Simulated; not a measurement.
An input:

Input:
```yaml
crystal:
  lattice:
    - [-2.017691376, 2.017691376, 4.9274711422]
    - [2.017691376, -2.017691376, 4.9274711422]
    - [2.017691376, 2.017691376, -4.9274711422]
  atoms:
    - { symbol: Ca, position: [0.0, 0.0, 0.0] }
    - { symbol: Si, position: [0.6203374725, 0.6203374725, 0.0] }
    - { symbol: Si, position: [0.3796625275, 0.3796625275, 0.0] }
    - { symbol: Cu, position: [0.75, 0.25, 0.5] }
    - { symbol: Cu, position: [0.25, 0.75, 0.5] }
kpoints:
  mp_grid: { grid: [14, 14, 14] }
  band_path:
    path:
      - [[0.0, 0.0, 0.0], [0.0, 0.0, 0.5], [0.25, 0.25, 0.25], [0.0, 0.5, 0.0], [0.0, 0.0, 0.0], [0.5, 0.5, -0.5], [0.2919180726, 0.7080819274, -0.2919180726]]  # Γ-X-P-N-Γ-M-S
      - [[-0.2919180726, 0.2919180726, 0.2919180726], [0.0, 0.0, 0.0]]  # S_0-Γ
      - [[0.0, 0.0, 0.5], [-0.0838361451, 0.0838361451, 0.5]]  # X-R
      - [[0.5, 0.5, -0.0838361451], [0.5, 0.5, -0.5]]  # G-M
    npoints: 12
hamiltonian:
  xc: r2scan
  pseudopotentials: { kind: paw }
scf:
  n_extra_bands: 10
  convergence: { dr2_threshold: 0.0000000001 }
  occupations: { method: gaussian, width: 0.05 }
checkpoint: { write: metal.run }
output:
  forces: true
  stress: true
  eigenvalues: true
  cutoff_correction: 700 eV
  dos:
    e_range: [-15.0, 12.0]
    de: 0.05
    nscf_kmesh: { grid: [22, 22, 22] }
    projected: { site_lists: { cell: [Ca, Cu, Si] } }
```

### Question
How many symmetry operations and irreducible k-points will the run report?

### Answer
16 operations, 244 of 2744 k-points.

### Question
With a cutoff of 500 eV, how many plane waves at Γ?

### Answer
2065.

It took very roughly 2.8 core-minutes on shared server cores.

Space group I4/mmm. The first step of the workflow began from a Materials Project structure, measured or hypothetical; the Crystallography Open Database files this formula in space group No. 139, but the cells were not matched. Its standing as an ambient phase is unchecked. The cell was relaxed with r²SCAN under the symmetry of its start; whether a distortion lowers the energy is not shown. The run is not spin-polarised.

Potentials: the later of the program's two PAW sets.

The program is a plane-wave DFT code.
